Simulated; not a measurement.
Here is the system:

Gd:
```
CELL_PARAMETERS angstrom
      0.00000     2.58554     2.58554
      2.58554     0.00000     2.58554
      2.58554     2.58554     0.00000
ATOMIC_POSITIONS crystal
  Gd 0.00000 0.00000 0.00000
```
The run started spin-polarised and ended ferromagnetic.

This is the r²SCAN-relaxed structure.

**Question.** All from plane-wave PAW r²SCAN, unless another level is named. Predict the Young's modulus of a polycrystal (Hill average).

**Answer.** 51.0 GPa.

**Question.** Next, the elastic constants (relaxed ions, GPa)?

**Answer.** C11 = 48.3, C12 = 28.9, C44 = 33.1.

Space group Fm-3m (fcc (Cu type)). The first step of the workflow began from a Materials Project structure, measured or hypothetical; the Crystallography Open Database copy checked does not list it. It is not the phase usual at ambient conditions (space group No. 194). Symmetry was held in the r²SCAN relaxation; its stability against distortions is not shown here. The final state is ferromagnetic, chosen from 3 collinear starts compared on coarse meshes (ties went to the first, and starts can fall back to one state), not a proven ground state. The 4f shell is in the valence, and the state reached may lie above the lowest one. Other orbital occupations within this spin state were not tried. No Hubbard U is applied. As this level gives no gap, shear constants depend on the k-mesh and smearing (Fermi–Dirac, 0.1 eV here). Scalar-relativistic: spin–orbit coupling is off unless named, which matters more the heavier the elements.

Potentials: the earlier of the program's two PAW sets. The files were generated under PBE; for other functionals the program regenerates the frozen cores, and for LDA and PBEsol the local potential too.
